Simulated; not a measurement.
Hf2O:
```
CELL_PARAMETERS angstrom
      3.16634     0.00000     0.00000
     -1.58317     2.74213     0.00000
      0.00000     0.00000    10.91468
ATOMIC_POSITIONS crystal
  Hf 0.66667 0.33333 0.88982
  Hf 0.33333 0.66667 0.11018
  Hf 0.33333 0.66667 0.38982
  Hf 0.66667 0.33333 0.61018
  O  0.00000 0.00000 0.75000
  O  0.00000 0.00000 0.25000
```

Relaxed with PBE. Special points in fractions of this cell's reciprocal vectors: Γ (0.000, 0.000, 0.000); M (0.500, 0.000, 0.000); K (0.333, 0.333, 0.000); A (0.000, 0.000, 0.500); L (0.500, 0.000, 0.500); H (0.333, 0.333, 0.500).

Question: List the band energies nearest the Fermi level at these points for DFT-PBE with PAW potentials.

Answer: In eV from the Fermi level; about four levels below and three above (degenerate sets whole), none deeper than 8.9 eV; points with the same levels are listed once.

```csv
k,below,above
Γ,-3.40 -2.78 -0.98 -0.44,0.99 0.99 1.01
M,-1.56 -1.40 -0.75 -0.61,1.07 1.87 2.44
K,-1.17 -1.17 -0.97 -0.97,1.37 1.37 1.91 1.91
A,-4.50 -4.50 -1.99 -1.99,0.63 0.63 0.93 0.93 0.93 0.93
L,-1.76 -1.76 -1.19 -1.19,0.24 0.24 2.14 2.14
H,-1.11 -1.11 -1.05 -1.05,1.36 1.36 2.12 2.12
```

Space group P6_3/mmc. The start of the workflow was typed in or built on a structure type; neither database checked (COD, Materials Project) lists it. Its standing as an ambient phase is unchecked. Symmetry was held in the PBE relaxation; whether a distortion lowers the energy is not shown. No spin polarisation was allowed. Scalar-relativistic: spin–orbit coupling is off unless named, which matters more the heavier the elements.

Potentials: the earlier of the program's two PAW sets.
